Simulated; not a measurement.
One crystal and one scan (energy over volume and axial ratio) at two levels, PBE (plane waves to 420 eV, PAW, scalar-relativistic) and r2SCAN (plane waves to 500 eV, PAW, scalar-relativistic), each from its own relaxed cell and on its own mesh. The cell shown is that of PBE.

NbAu₂ (space group P6/mmm)

```
CELL_PARAMETERS angstrom
      4.68744     0.00000     0.00000
     -2.34372     4.05944     0.00000
      0.00000     0.00000     2.76720
ATOMIC_POSITIONS crystal
  Nb 0.00000 0.00000 0.00000
  Au 0.66667 0.33333 0.50000
  Au 0.33333 0.66667 0.50000
```

Grid over V/V₀ and (c/a)/(c/a)₀, subscript 0 meaning the relaxed cell; the conventional c axis lies along z; no internal relaxation.

E stands for the smeared free energy. NbAu2 is run without spin polarisation. NbAu2 was relaxed with its symmetry unable to fall. Spin-orbit coupling is left out, though Au is heavy. With partly filled bands, the response to shear is sensitive to the k mesh, so small differences along c/a are uncertain. Percentages come from the unrounded values. Both scans cover V/V₀ from 0.960 to 1.040 and (c/a)/(c/a)₀ from 0.960 to 1.040.

Results of PBE:

Lattice constant a (Å): 4.687
Lattice constant c (Å): 2.767
Relaxed volume (Å³/atom): 17.55
Modulus against c/a change at fixed volume, (3/4V)·∂²E/∂(ln c/a)² (fit, atoms clamped) (GPa): 137

Task: What does r2SCAN give for the same quantities?

Result: 
```tsv
quantity	r2SCAN	PBE − r2SCAN
Lattice constant a (Å)	4.660	+0.027 (+0.6 %)
Lattice constant c (Å)	2.746	+0.021 (+0.8 %)
Relaxed volume (Å³/atom)	17.22	+0.33 (+1.9 %)
Modulus against c/a change at fixed volume, (3/4V)·∂²E/∂(ln c/a)² (fit, atoms clamped) (GPa)	149	-12 (-8 %)
```

PBE gives the higher value for: lattice constant a; lattice constant c; relaxed volume. PBE gives the lower value for: modulus against c/a change at fixed volume.

(Under strain, the slope of the energy per volume gives the stress and its curvature an elastic modulus.)
